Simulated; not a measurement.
Relaxed-ion elastic tensor of Cr₃Si (A15 (Cr3Si type), Pm-3n) in GPa (Voigt order), plane-wave PAW r²SCAN; density 6.80 g/cm³, 11.24 Å³ per atom.

```
528  138  138  0.0  0.0  0.0
138  528  138  0.0  0.0  0.0
138  138  528  0.0  0.0  0.0
0.0  0.0  0.0  157  0.0  0.0
0.0  0.0  0.0  0.0  157  0.0
0.0  0.0  0.0  0.0  0.0  157
```

Q: Is the crystal mechanically stable?

A: Yes: the smallest eigenvalue of C is 157 GPa.

Q: Work out the Voigt, Reuss and Hill averages.

A: K_V = 268, K_R = 268, K_H = 268; G_V = 172, G_R = 170, G_H = 171 GPa.

Q: Give Young's modulus, Poisson's ratio, Pugh's ratio and the universal anisotropy index.

A: E = 9KG/(3K + G) = 423 GPa; ν = 0.24; K/G = 1.56 (brittle by the Pugh limit of 1.75); A_U = 5G_V/G_R + K_V/K_R − 6 = 0.06.

Q: Estimate the sound speeds and the Debye temperature.

A: v_l = √((K + 4G/3)/ρ) = 8540 m/s, v_t = √(G/ρ) = 5020 m/s, mean 5560 m/s; Θ = (h/k)(3n/4πV)^(1/3) v_m = 739 K.

Q: Give the Zener ratio and Young's modulus along [100], [110] and [111].

A: A = 2C44/(C11 − C12) = 0.80; 1/E = S11 − 2(S11 − S12 − S44/2)Γ with Γ = 0, 1/4, 1/3 gives 471, 410, 393 GPa.

Q: Solve the Christoffel equation for the three sound speeds along [100], [110], [111].

A: Eigenvalues of C_ijkl n_j n_l equal ρv². In km/s, slowest first: [100] 4.80, 4.80, 8.81; [110] 4.80, 5.36, 8.48; [111] 5.18, 5.18, 8.37.

The cell was relaxed with r²SCAN under the symmetry of its start; of distortions, only those at the zone centre were tested. The workflow began spin-polarised and lost its moments. As this level gives no gap, shear constants depend on the k-mesh and smearing (Fermi–Dirac, 0.1 eV here).

Potentials: the later of the program's two PAW sets.
